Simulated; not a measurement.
Values for one crystal, relaxed and computed with PBEsol in a plane-wave PAW code; other levels are named.

```yaml
volume_per_atom: 13.90 Å³
electronic_character: metallic (no gap)
Formation energy from the elements (no fitted shifts): 508 meV/atom
Pressure derivative B′: 4.9
highest_zone_centre_frequency: 245 cm⁻¹
Elastic constants (relaxed ions, GPa): C11 = 347, C12 = 226, C44 = 31.6
Bulk modulus (Birch–Murnaghan fit): 266 GPa
```

Question: Which of these materials gives this?
A) Nb4N3, I4/mmm (Nb on 4c, Nb on 4e, N on 4d, N on 2a)
B) InGaAs2, R3m (In on 3a, Ga on 3a, As on 3a, As on 3a)
C) LaN, P4/nmm (La on 2c, N on 2c)
D) InIr3N, anti-perovskite

Answer: D, InIr3N, anti-perovskite

Space group Pm-3m (anti-perovskite). The start of the workflow was typed in or built on a structure type; neither database checked (COD, Materials Project) lists it. Whether it is the stable phase at ambient conditions was not checked. The PBEsol relaxation kept the symmetry of its start. At this level the phase is dynamically unstable (imaginary phonons). The workflow began spin-polarised and lost its moments. Its formation energy is positive at this level, so the cell may be metastable or incomplete. As this level gives no gap, shear constants depend on the k-mesh and smearing (Fermi–Dirac, 0.1 eV here). As this level gives no gap, phonon frequencies hold no LO–TO term and depend on the k-mesh and smearing (Fermi–Dirac, 0.1 eV here). On the denser mesh and wider smearing of the elastic run this cell carries a stress of 0.3 GPa. The references are the lowest solids computed at this level, not always the standard phases (solids in place of the gases). Scalar-relativistic: spin–orbit coupling is off unless named, which matters more the heavier the elements.

Potentials: the later of the program's two PAW sets.
